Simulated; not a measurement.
## CmSe₂ (CdCl2-type structure)

Level of theory: DFT, PBE+U (U_eff = 4 eV on Cm 5f), scalar-relativistic, collinear spin; plane waves to 420 eV with PAW datasets, 8×8×8 k-mesh, Gaussian smearing of 0.05 eV. The datasets are the program's generated set soft_2.

```
CELL_PARAMETERS angstrom
2.20410 1.27253 5.57256
-2.20410 1.27253 5.57256
0.00000 -2.54507 5.57256
ATOMIC_POSITIONS crystal
Cm 0.00000 0.00000 0.00000
Se 0.24716 0.24716 0.24716
Se 0.75284 0.75284 0.75284
```

This is a trial structure; measured cells of the compound in the Crystallography Open Database are in space group P4/nmm.

Magnetic state: ferromagnetic, site spin moments Cm 6.78; Se -0.24 μB.

At this volume the pressure is -0.57 GPa; it isn't quite the equilibrium of this level of theory.

Path: Γ–T–H2 | H0–L–Γ–S0 | S2–F–Γ, with Γ = (0.000, 0.000, 0.000), T = (0.500, 0.500, 0.500), H2 = (0.799, 0.201, 0.500), H0 = (0.500, -0.201, 0.201), L = (0.500, 0.000, 0.000), S0 = (0.351, -0.351, 0.000), S2 = (0.649, 0.000, 0.351), F = (0.500, 0.000, 0.500) in reciprocal vectors of the calculation's cell.

Task: Is it a metal or an insulator, and if it has a gap, where are the band edges on this path?

Result: A metal: bands cross the Fermi level.

Bands as a text map, energy in eV from the Fermi level (dashes), each leg drawn with the same width, + spin up, o spin down, # both:
```
  2.86 |+++  +++++++++                +++         + oooooo ++++
  2.57 |                                           ++     +    
  2.29 |                                             +  ++     
  2.00 |                                              ++       
  1.71 |                                                       
  1.43 |                                                       
  1.14 |++                            +++                    ++
  0.86 |  +                          +   +                 ++  
  0.57 |++++       +++              + +++ +       ++++++  +  ++
  0.29 |oo +++    +   +++          + #ooo#     +++      ++ o##o
  0.00 |--o-+-++++-##oooo+---------+#+----o+--+ooooooooooo#+---
 -0.29 |ooooo+   +#oo#++ o#+ ++++++oooooo#+o++o   +######+ oooo
 -0.57 |    oo###o+   oo#+ #+#####oo+o   oo+oo ++#o     +#o +  
 -0.86 |     o   oo+     o#ooooooo        +o++#oo     ++oo  o  
 -1.14 |      o o  o+     ++++   + +o     o o###########  #+   
 -1.43 |       o  ########oooo+++o#o       ###     +oo  #+ o   
 -1.71 |     oo###    ooo+##########      #o# #++ #o     o##   
 -2.00 |#####+#+#+          ##  o#o ########o# #########+  ####
 -2.29 |     #   #+  #######      +        #+ #oo       o##    
 -2.57 |    #     ###    +####ooo#o#      + o#+           #+   
 -2.86 |  +#       o#+###o    +++   #    +o   o##+       + o#  
 -3.14 |##o          o               ####o       o##     o   ##
 -3.43 |                                            #####      
 -3.71 |                                                       
 -4.00 |                                                       
 -4.29 |+++++++++++++++++++++++++++++++++++++++++++++++++++++++
 -4.57 |+++++++++++++++++++++++++++++++++++++++++++++++++++++++
 -4.86 |                                                       
        Γ      T      HH       L       Γ       SS      F      Γ
```

Formal charges Cm⁴⁺, Se²⁻ leave Cm⁴⁺ with an open 5f⁶ shell. The run still finds no gap: within 0.1 eV of the Fermi level the projected states are 88 % Se 4p.

Spin–orbit coupling, which matters for such heavy elements, is left out. The run wasn't fully tested for a lower electronic state. Site moments are of spin, integrated over atomic spheres. The structure is layered, and this functional has no dispersion term, so the layers' spacing is poorly fixed, often too long, and so is what hangs on it. The moments were started parallel, and the real magnetic order may be another.

Cost: the run behind this (3 atoms in its input, 2 SCF iterations) needed 54 s on 2 threads (processor not recorded). The program was a development build.
